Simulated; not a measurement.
Data:

MgZnS2:
```yaml
crystal:
  lattice:
    - [3.88177, 0.00000, 0.00000]
    - [0.00000, 3.88177, 0.00000]
    - [0.00000, 0.00000, 5.53271]
  atoms:
    - { symbol: Mg, position: [0.50000, 0.50000, 0.50000] }
    - { symbol: Zn, position: [0.00000, 0.00000, 0.00000] }
    - { symbol: S, position: [0.00000, 0.50000, 0.23551] }
    - { symbol: S, position: [0.50000, 0.00000, 0.76449] }
```

This is the PBEsol-relaxed structure.

**Question.** All from PBEsol (plane waves, PAW), unless another level is named. Predict the largest static χ(2) component.

**Answer.** 9.5 pm/V.

**Question.** Predict the Born charges (a third of the trace).

**Answer.** Mg +1.92, Zn +1.93, S -1.93 e.

**Question.** Give the static dielectric constant ε0 (ions relaxed, cell fixed).

**Answer.** 7.94 (xx = yy), 7.67 (zz).

**Question.** What about the electronic dielectric constant ε∞ (DFPT)?

**Answer.** 5.10 (xx = yy), 4.95 (zz).

Space group P-4m2. The first step of the workflow began from a Materials Project structure, measured or hypothetical; the Crystallography Open Database copy checked does not list it. With Mg and Zn taken as one species the cell is close to the higher symmetry F-43m, so it may be an ordered model of a mixed-site phase. Its standing as an ambient phase is unchecked. The PBEsol relaxation kept the symmetry of its start; of distortions, only those at the zone centre were tested.

Potentials: the later of the program's two PAW sets.
